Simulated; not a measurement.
MoP₄Si₂:
```yaml
crystal:
  lattice:
    - [3.47124, 0.00000, 0.00000]
    - [-1.73562, 3.00618, 0.00000]
    - [0.00000, 0.00000, 45.00000]
  atoms:
    - { symbol: P, position: [0.33333, 0.66667, 0.39583] }
    - { symbol: Si, position: [0.66667, 0.33333, 0.41858] }
    - { symbol: P, position: [0.66667, 0.33333, 0.46838] }
    - { symbol: Mo, position: [0.00000, 0.00000, 0.50000] }
    - { symbol: P, position: [0.66667, 0.33333, 0.53162] }
    - { symbol: Si, position: [0.66667, 0.33333, 0.58142] }
    - { symbol: P, position: [0.33333, 0.66667, 0.60417] }
```
Free-standing layer in the xy plane with vacuum along z and no interaction between images.

Relaxed with PBE. Special points in fractions of this cell's reciprocal vectors: Γ (0.000, 0.000, 0.000); M (0.500, 0.000, 0.000); K (0.333, 0.333, 0.000).

List the band energies nearest the valence-band maximum at these points for PBE in a plane-wave PAW code.

In eV from the valence-band maximum; about four levels below and three above (degenerate sets whole), none deeper than 8.9 eV; points with the same levels are listed once.

```json
[
 {"k": "Γ", "below": "-1.01 -1.01 -0.97 -0.97 -0.25", "above": "2.60 2.60 2.73 2.73"},
 {"k": "M", "below": "-2.31 -1.20 -0.95 -0.80", "above": "1.39 1.47 1.51"},
 {"k": "K", "below": "-2.02 -1.83 -1.72 0.00", "above": "0.68 1.50 2.44"}
]
```

Space group P-6m2 (MA2Z4 (prismatic core, outer Z over the empty site)-type). The layer was typed in or built on a layer type; whether it exists free-standing was not checked. The cell was relaxed with PBE under the symmetry of its start; whether a distortion lowers the energy is not shown. No spin polarisation was allowed. Scalar-relativistic: spin–orbit coupling is off unless named, which matters more the heavier the elements.

Potentials: the later of the program's two PAW sets.
